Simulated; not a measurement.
GaSiNi$_{6}$:
```yaml
crystal:
  lattice:
    - [3.50299, 0.00000, 0.00000]
    - [0.00000, 3.50299, 0.00000]
    - [0.00000, 0.00000, 7.00047]
  atoms:
    - { symbol: Ga, position: [0.00000, 0.00000, 0.00000] }
    - { symbol: Si, position: [0.00000, 0.00000, 0.50000] }
    - { symbol: Ni, position: [0.50000, 0.50000, 0.00000] }
    - { symbol: Ni, position: [0.50000, 0.50000, 0.50000] }
    - { symbol: Ni, position: [0.50000, 0.00000, 0.25825] }
    - { symbol: Ni, position: [0.50000, 0.00000, 0.74175] }
    - { symbol: Ni, position: [0.00000, 0.50000, 0.25825] }
    - { symbol: Ni, position: [0.00000, 0.50000, 0.74175] }
```

Relaxed with r²SCAN. The run started spin-polarised and ended ferromagnetic, with ↓ as the majority spin (final moment -1.29 μB per cell). Special points in fractions of this cell's reciprocal vectors: Γ (0.000, 0.000, 0.000); X (0.000, 0.500, 0.000); M (0.500, 0.500, 0.000); Z (0.000, 0.000, 0.500); R (0.000, 0.500, 0.500); A (0.500, 0.500, 0.500).

Question: List the band energies nearest the Fermi level at these points for plane-wave PAW r²SCAN.

Answer: In eV from the Fermi level; about four levels below and three above (degenerate sets whole), none deeper than 8.9 eV; points with the same levels are listed once.

| k | below | above |
|---|---|---|
| Γ ↑ | -0.35 -0.35 -0.31 -0.15 | 0.36 0.37 0.39 0.39 |
| X ↑ | -1.05 -0.79 -0.65 -0.61 | 0.39 0.97 0.98 |
| M ↑ | -1.07 -0.75 -0.66 -0.64 | 0.06 0.06 0.08 |
| Z ↑ | -0.66 -0.66 -0.45 -0.43 | 0.36 0.36 1.66 1.66 |
| R ↑ | -0.77 -0.77 -0.68 -0.19 -0.09 | 1.81 2.08 2.44 |
| A ↑ | -0.73 -0.72 -0.26 -0.17 | 0.48 0.48 0.59 0.59 |
| Γ ↓ | -0.33 -0.33 -0.24 -0.24 -0.18 | 4.71 4.71 5.59 |
| X ↓ | -1.26 -0.96 -0.80 -0.33 | 0.52 0.53 4.26 |
| M ↓ | -0.52 -0.52 -0.52 -0.51 | 0.53 0.53 1.89 |
| Z ↓ | -0.79 -0.77 -0.34 -0.34 | 1.49 1.49 2.42 2.42 |
| R ↓ | -0.98 -0.95 -0.85 -0.78 | 1.54 1.83 2.26 |
| A ↓ | -0.90 -0.83 -0.77 -0.75 | 0.01 0.01 0.16 0.16 |

Space group P4/mmm. The workflow started from a Materials Project entry (that database holds measured and hypothetical structures alike); the Crystallography Open Database copy checked does not list it. With Ga and Si taken as one species the cell has the higher symmetry Pm-3m, so it may be an ordered model of a mixed-site phase. Its standing as an ambient phase is unchecked. The r²SCAN relaxation kept the symmetry of its start; whether a distortion lowers the energy is not shown. Spin order of the final state: ferromagnetic on Ni with small opposite moments on Ga and Si, the only order run, not a proven ground state. Other orbital occupations within this spin state were not tried. Scalar-relativistic: spin–orbit coupling is off unless named, which matters more the heavier the elements.

Potentials: the later of the program's two PAW sets.
